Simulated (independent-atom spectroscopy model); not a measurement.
Calculated thin-foil intensities (RBEB ionisation, xraylib yields and rates) for an ideal detector. Only a fixed set of main lines is modelled (Kα, Kβ; from Sc Lℓ, Lη, Lα, Lβ1-4,6,15, Lγ1-3; from Gd Mα and Mβ, which are rough), and Siegbahn partners within 80 eV are merged at their weighted mean. Lines under 0.5 % are left out. Conditions: 80 keV beam, spectrum up to 20 keV.

Problem. Every element of the compound shows at least one peak. Which elements are present, and in what ratio?

```tsv
energy (keV)	relative intensity
0.525	100.0
1.773	43.4
1.834	13.7
2.996	45.5
3.147	26.5
3.335	0.85
3.768	22.5
4.029	10.1
4.101	4.1
4.302	3.0
4.572	1.4
4.829	0.86
7.387	0.97
8.391	20.8
9.525	1.4
9.672	9.1
9.819	1.7
9.960	3.7
11.118	0.99
11.285	1.7
11.646	0.77
12.809	1.7
12.968	14.8
15.619	3.4
15.641	0.67
16.202	5.0
16.426	0.62
18.980	1.1
```

In this model the signal per atom, relative to the largest, is 0.314 for the peak at 0.525, 0.953 for the peak at 1.773, 1.00 for the peak at 2.996, 0.495 for the peak at 3.768.

Solution. ThTeWO₇. Assignments: 0.525 O Kα1,2, 1.773 W Mα1,2, 1.834 W Mβ, 2.996 Th Mα1,2, 3.147 Th Mβ, 3.335 Te Lℓ, 3.768 Te Lα1,2, 4.029 Te Lβ1, 4.101 Te Lβ3,4, 4.302 Te Lβ2,15, 4.572 Te Lγ1, 4.829 Te Lγ2,3, 7.387 W Lℓ, 8.391 W Lα1,2, 9.525 W Lβ4, 9.672 W Lβ1, 9.819 W Lβ3, 9.960 W Lβ2,15, 11.118 Th Lℓ, 11.285 W Lγ1, 11.646 W Lγ2,3, 12.809 Th Lα2, 12.968 Th Lα1, 15.619 Th Lβ2,15, 15.641 Th Lβ4, 16.202 Th Lβ1, 16.426 Th Lβ3, 18.980 Th Lγ1. Intensity over signal per atom gives O 100.0/0.314 ≈ 320, W 43.4/0.953 ≈ 46, Th 45.5/1.00 ≈ 46, Te 22.5/0.495 ≈ 46, in the ratio 7 : 1 : 1 : 1.
